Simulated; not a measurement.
YFe₅:
```xyz
6
Lattice="5.1331 0.0000 0.0000 -2.5665 4.4454 0.0000 0.0000 0.0000 3.9287" Properties=species:S:1:pos:R:3 pbc="T T T"
Y      0.0000     0.0000     0.0000
Fe     0.0000     2.9636     0.0000
Fe     2.5665     1.4818     0.0000
Fe     2.5665     0.0000     1.9644
Fe     1.2833     2.2227     1.9644
Fe    -1.2833     2.2227     1.9644
```
The run started spin-polarised and ended ferrimagnetic, with the Y moment opposed to those of Fe (↑ is the majority spin).

Relaxed with r²SCAN. Special points in fractions of this cell's reciprocal vectors: Γ (0.000, 0.000, 0.000); M (0.500, 0.000, 0.000); K (0.333, 0.333, 0.000); A (0.000, 0.000, 0.500); L (0.500, 0.000, 0.500); H (0.333, 0.333, 0.500).

Question: List the band energies nearest the Fermi level at these points for plane-wave PAW r²SCAN.

Answer: In eV from the Fermi level; about four levels below and three above (degenerate sets whole), none deeper than 8.9 eV; points with the same levels are listed once.

| k | below | above |
|---|---|---|
| Γ ↑ | -1.85 -1.85 -1.03 -0.59 -0.59 | 0.85 1.21 1.21 |
| M ↑ | -1.87 -1.81 -1.78 -0.60 | 0.11 0.96 2.59 |
| K ↑ | -1.64 -1.64 -1.32 -0.61 | 2.04 2.84 2.84 |
| A ↑ | -1.47 -1.03 -0.92 -0.92 | 0.42 0.42 1.08 1.08 |
| L ↑ | -0.97 -0.62 -0.60 -0.14 | 1.87 2.20 2.34 |
| H ↑ | -1.04 -1.04 -0.01 -0.01 | 0.75 1.38 4.15 4.15 |
| Γ ↓ | -0.61 -0.61 -0.23 -0.23 | 1.00 1.00 1.56 1.56 |
| M ↓ | -0.86 -0.86 -0.75 -0.20 -0.10 | 0.23 1.30 1.53 |
| K ↓ | -0.72 -0.66 -0.66 -0.60 | 0.07 0.57 0.57 |
| A ↓ | -1.04 -1.04 -0.17 -0.17 | 0.35 0.64 0.76 |
| L ↓ | -0.47 -0.39 -0.22 -0.03 | 0.08 1.02 1.69 |
| H ↓ | -0.49 -0.19 -0.10 -0.10 | 0.78 0.78 1.02 |

Space group P6/mmm. The first step of the workflow began from a Materials Project structure, measured or hypothetical; the Crystallography Open Database files this formula in space group No. 191, but the cells were not matched. Its standing as an ambient phase is unchecked. The cell was relaxed with r²SCAN under the symmetry of its start; whether a distortion lowers the energy is not shown. The final state is ferrimagnetic, chosen from 4 collinear starts compared on coarse meshes (ties went to the first, and starts can fall back to one state), not a proven ground state. Other orbital occupations within this spin state were not tried. For itinerant 3d metals, meta-GGAs of the SCAN family and hybrids are commonly reported to give too large moments. Spin–orbit coupling is left out wherever it is not named.

Potentials: the later of the program's two PAW sets.
